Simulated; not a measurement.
**Question.** CoAs$_{3}$ in space group Im-3 (No. 204; Co on 8c, As on 24g) is relaxed with DFT-PBE with PAW potentials. What lattice parameters of the conventional cell result?

**Answer.** a = 8.264 Å.

**Question.** Give the free coordinates with the occupied sites.

**Answer.** In one choice of origin and axes:

```tsv
atom	site	symmetry	x	y	z
Co	8c	.-3.	0.2500	0.2500	0.2500
As	24g	m..	0.0000	0.1517	0.3413
```

**Question.** Is it a metal or does it have a gap at this level?

**Answer.** No gap at this level.

The workflow started from a Materials Project entry (that database holds measured and hypothetical structures alike); the Crystallography Open Database files this formula in space group No. 204, but the cells were not matched. Whether it is the stable phase at ambient conditions was not checked. Symmetry was held in the PBE relaxation; its stability against distortions is not shown here. The run is not spin-polarised. Scalar-relativistic: spin–orbit coupling is off unless named, which matters more the heavier the elements.

Potentials: the later of the program's two PAW sets.
